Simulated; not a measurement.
**Question.** CaZn$_{2}$P$_{2}$ in space group P-3m1 (No. 164; Ca on 1a, Zn on 2d, P on 2d) is relaxed with plane-wave PAW r²SCAN. What lattice parameters of the conventional cell result?

**Answer.** a = 4.013 Å, c = 6.813 Å.

**Question.** Give the free coordinates with the occupied sites.

**Answer.** In one choice of origin and axes:

```
atom  site  symmetry       x       y       z
----  ----  --------  ------  ------  ------
Ca      1a      -3m.  0.0000  0.0000  0.0000
Zn      2d       3m.  0.6667  0.3333  0.3668
P       2d       3m.  0.3333  0.6667  0.2635
```

**Question.** Is it a metal or does it have a gap at this level?

**Answer.** A gap of 1.12 eV, indirect.

The workflow started from a Materials Project entry (that database holds measured and hypothetical structures alike); the Crystallography Open Database files this formula in space group No. 164, but the cells were not matched. Its standing as an ambient phase is unchecked. Symmetry was held in the r²SCAN relaxation; its stability against distortions is not shown here.

Potentials: the later of the program's two PAW sets.
